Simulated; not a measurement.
Monolayer CuCl₂ (flat square MX2-type, P4/mmm in the vacuum cell, 6 atoms) under equal strain ε along x and y, atoms relaxed, plane-wave PAW r²SCAN+D4. Strained cells keep size and symmetry, so buckling is not allowed; words on stability below refer to the unstrained layer.

| ε (%) | tension xx (N/m) |
|---|---|
| -4 | -3.74 |
| -2 | -1.60 |
| 0 | 0.00 |
| 2 | ? |
| 4 | 2.24 |

Problem. Fit the shown tensions and predict the withheld one.

Solution. A parabola gives σ = 0.04 + 74.5ε + (-488)ε² N/m, whose slope estimates C11 + C12. At ε = 0.02 that is 1.33 N/m. The run itself gave 1.26 N/m.

This square layer is hypothetical: real CuCl₂ is built of chains of edge-sharing CuCl₄ squares. It is flat by the symmetry kept. The r²SCAN+D4 relaxation kept the symmetry of its start, as lowered by the spin order; its stability against distortions is not shown here. The final state is antiferromagnetic, though the run was set up as ferromagnetic, and is not a proven ground state. Other orbital occupations within this spin state were not tried. No Hubbard U is applied.

Potentials: the later of the program's two PAW sets.
